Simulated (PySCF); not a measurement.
**What different calculations give for C3H4ClF (SMILES C/C(Cl)=C\F)**

**Molecular properties.** Dipole moment: 0.54 D (PBE/def2-TZVP, PySCF) [1]. Dipole moment: 0.51 D (PBE0/def2-TZVP, PySCF) [1]. Highest occupied level: -5.86 eV (PBE/def2-TZVP, PySCF) [1]. Highest occupied level: -7.10 eV (PBE0/def2-TZVP, PySCF) [1]. Mean static polarisability: 50.5 bohr³ (PBE/def2-TZVP, PySCF) [1]. Mean static polarisability: 49.1 bohr³ (PBE0/def2-TZVP, PySCF) [1]. Orbital gap: 4.95 eV (PBE/def2-TZVP, PySCF) [1]. Orbital gap: 7.17 eV (PBE0/def2-TZVP, PySCF) [1].

[1] gas phase, geometry PBE0-D3(BJ)/def2-SVP.

Each value carries the errors of the level beside it; levels differ from row to row.
